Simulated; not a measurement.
## Br-81 nuclear quadrupole resonance in Cs3CdBr5

Cell: an entry of the Crystallography Open Database (COD), ions relaxed with PBE at fixed cell.

Space group I4/mcm (No. 140); a = 9.5630, c = 15.8619 Å.

| site | Wyckoff | site symmetry | x | y | z |
| --- | --- | --- | --- | --- | --- |
| Cs1 | 4a | 422 | 0.0000 | 0.0000 | 0.2500 |
| Cs3 | 8h | m.2m | 0.1561 | 0.6561 | 0.0000 |
| Cd | 4b | -42m | 0.5000 | 0.0000 | 0.2500 |
| Br9 | 4c | 4/m.. | 0.0000 | 0.0000 | 0.0000 |
| Br11 | 16l | ..m | 0.1534 | 0.6534 | 0.3494 |

One atom of each set is listed; the run and its k-mesh use a cell of 18 atoms with edges of 10.42, 10.42, 10.42 Å.

The numbers come from a DFT calculation (r2SCAN, plane waves and PAW, scalar-relativistic, 500 eV cutoff, Γ-centred 4×4×4 k-points, Fermi–Dirac smearing 0.02 eV).

Br-81: I = 3/2, Q = 257.9 mb (year-2017 value). Static lattice, zero field.

Sites with a gradient: Br9 (2 atoms; 6 Cs at 3.61–3.97 Å); Br11 (8 atoms; 1 Cd at 2.61 Å).

(1) The simulated spectrum has lines at 3.46, 67.4 MHz. Sort them into the sets that belong together, and say which site each set most likely comes from.

Answers

(1) For I = 3/2 there is one line, ν = (|C_Q|/2)(1 + η²/3)^½. Br9: 3.46 MHz (|C_Q| = 6.91 MHz, η = 0.00). Br11: 67.4 MHz (|C_Q| = 135 MHz, η = 0.01).

The sites follow from the calculation. An axis of threefold or higher order runs through Br9, so V_zz lies along it and η is zero. At Br11 V_zz points along its bond to Cd (within 1°). Like point charges on the first shell alone (each adding as 1/d³) would give the same order.

Without spin–orbit coupling (the program notes it for Cd and Cs) the gradients can shift by some per cent, and by up to a factor of two, as the program warns.

The run took 3.3 min of wall time (6.4 min of CPU time) and 3.9 GiB at its peak, on 2 threads of Intel Xeon Processor @ 2.50GHz (Skylake/Cascade Lake) (x86_64; 62 cores open to the job, memory cap 5.0 GiB, no GPU), a shared host with a load of 0.8 a core.
